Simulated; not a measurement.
Ti2F2N:
```yaml
crystal:
  lattice:
    - [3.06112, 0.00000, 0.00000]
    - [-1.53056, 2.65101, 0.00000]
    - [0.00000, 0.00000, 36.00000]
  atoms:
    - { symbol: F, position: [0.33333, 0.66667, 0.43575] }
    - { symbol: Ti, position: [0.66667, 0.33333, 0.47041] }
    - { symbol: N, position: [0.00000, 0.00000, 0.50000] }
    - { symbol: Ti, position: [0.33333, 0.66667, 0.52959] }
    - { symbol: F, position: [0.66667, 0.33333, 0.56425] }
```
The layer is periodic in x and y and isolated along z.

Relaxed with PBE.

**Question.** All from PBE (plane waves, PAW), unless another level is named. Give the dynamical stability at Γ.

**Answer.** no clearly imaginary mode.

**Question.** Predict the highest zone-centre frequency.

**Answer.** 658 cm^-1.

Space group P-3m1 (M2XT2 MXene (fcc sites)-type). The layer was typed in or built on a layer type; whether it exists free-standing was not checked. Symmetry was held in the PBE relaxation. The workflow began spin-polarised and lost its moments. As this level gives no gap, phonon frequencies hold no LO–TO term and depend on the k-mesh and smearing (Fermi–Dirac, 0.1 eV here).

Potentials: the later of the program's two PAW sets.
